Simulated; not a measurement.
Co$_{3}$Sn$_{2}$S$_{2}$:
```xyz
7
Lattice="2.6806 1.5477 4.3373 -2.6806 1.5477 4.3373 0.0000 -3.0953 4.3373" Properties=species:S:1:pos:R:3 pbc="T T T"
Co     0.0000    -1.5477     2.1687
Co     1.3403     0.7738     2.1687
Co    -1.3403     0.7738     2.1687
S      0.0000     0.0000     3.6494
S      0.0000     0.0000     9.3627
Sn     0.0000     0.0000     6.5060
Sn     0.0000     0.0000     0.0000
```
Starting moments (μB, in the order of the atoms Co Co Co S S Sn Sn): 0.4 0.4 0.4 0.0 0.0 -0.1 -0.1.

Relaxed with r²SCAN. Special points in fractions of this cell's reciprocal vectors: Γ (0.000, 0.000, 0.000); T (0.500, 0.500, 0.500); H2 (0.748, 0.252, 0.500); H0 (0.500, -0.252, 0.252); L (0.500, 0.000, 0.000); S0 (0.376, -0.376, 0.000); S2 (0.624, 0.000, 0.376); F (0.500, 0.000, 0.500).

Task: List the band energies nearest the Fermi level at these points for plane-wave PAW r²SCAN.

Result: In eV from the Fermi level; about four levels below and three above (degenerate sets whole), none deeper than 8.9 eV; points with the same levels are listed once.

| k | below | above |
|---|---|---|
| Γ ↑ | -0.98 -0.98 -0.64 -0.03 -0.03 | 0.25 0.91 3.66 3.66 |
| T ↑ | -1.02 -1.02 -0.64 -0.34 -0.34 | 0.11 0.11 1.68 |
| H2 ↑ | -1.15 -1.15 -0.81 -0.13 | 0.10 1.86 2.64 |
| L ↑ | -1.13 -1.07 -0.40 -0.02 | 0.16 0.61 1.56 |
| S0 ↑ | -1.09 -0.95 -0.87 -0.38 | 0.43 1.84 1.96 |
| F ↑ | -1.22 -1.13 -0.86 -0.50 | 0.79 1.31 2.45 |
| Γ ↓ | -1.27 -1.27 -0.94 -0.76 -0.76 | 0.65 0.71 0.71 |
| T ↓ | -0.82 -0.82 -0.49 -0.49 | 0.83 1.06 1.06 |
| H2 ↓ | -0.90 -0.73 -0.60 -0.56 | 0.67 0.84 2.09 |
| L ↓ | -1.05 -1.05 -0.76 -0.72 -0.31 | 0.56 0.88 1.05 |
| S0 ↓ | -0.98 -0.98 -0.67 -0.63 -0.44 | 0.50 0.85 2.10 |
| F ↓ | -0.86 -0.82 -0.68 -0.68 | 0.61 1.05 1.59 |

Space group R-3m. The workflow started from an entry of the Crystallography Open Database (COD). Its standing as an ambient phase is unchecked. The cell was relaxed with r²SCAN under the symmetry of its start; its stability against distortions is not shown here. The final state is ferromagnetic, the only order run, not a proven ground state. Other orbital occupations within this spin state were not tried. No Hubbard U is applied. For itinerant 3d metals, meta-GGAs of the SCAN family and hybrids are commonly reported to give too large moments. The compound may be a true metal, but semilocal functionals without U, or a wrong spin order, can also close a gap. Scalar-relativistic: spin–orbit coupling is off unless named, which matters more the heavier the elements.

Potentials: the later of the program's two PAW sets.
